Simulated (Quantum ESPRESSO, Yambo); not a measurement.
# G0W0 results for WS$_{2}$ bilayer

```
CELL_PARAMETERS angstrom
      3.15639     0.00000     0.00000
     -1.57820     2.73352     0.00000
      0.00000     0.00000    28.20000
ATOMIC_POSITIONS crystal
  S  0.33333 0.66667 0.83630
  S  0.33333 0.66667 0.94805
  S  0.66667 0.33333 0.05195
  S  0.66667 0.33333 0.16370
  W  0.66667 0.33333 0.89221
  W  0.33333 0.66667 0.10779
```

Two neighbouring layers were cut from Materials Project entry mp-224 and relaxed with PBE+D3(BJ) in a cell 28.2 Å high, with the Coulomb interaction truncated along z.

Starting point: PBE (pw.x of Quantum ESPRESSO, ONCV potentials, no spin-orbit coupling). G0W0 in Yambo: 6×6×1 Γ-centred k mesh, bands 3 to 171 and a 6 Ry block in the screening, 171 bands in G with the Bruneval-Gonze terminator, plasmon pole fitted at 27.2 eV, slab-truncated Coulomb interaction, stochastic integration of W near q = 0.

The PBE gap along the band path is 1.35 eV. The PBE gap between the mesh's edge points (Γ → (0.167, 0.167)) is 1.35 eV. The G0W0 gap between the same points is 1.83 eV and the PBE smallest direct gap on the mesh (at K) is 1.88 eV. The G0W0 direct gap at that point is 2.50 eV.

```tsv
k point	band	E PBE (eV)	E QP (eV)	shift (eV)	Z
Γ	VB	0.00	0.08	0.08	0.75
Γ	CB	2.50	3.13	0.63	0.75
M	VB	-1.34	-1.44	-0.10	0.76
M	CB	2.53	3.43	0.90	0.75
(0.167, 0.167)	VB	-1.29	-1.21	0.08	0.75
(0.167, 0.167)	CB	1.35	1.91	0.56	0.76
K	VB	-0.37	-0.25	0.12	0.76
K	CB	1.51	2.25	0.74	0.76
```

Energies count from the PBE valence-band maximum.

Convergence of the G0W0 settings was not tested.

Spin-orbit coupling is left out, which matters for elements this heavy: edges can move by tenths of an eV.
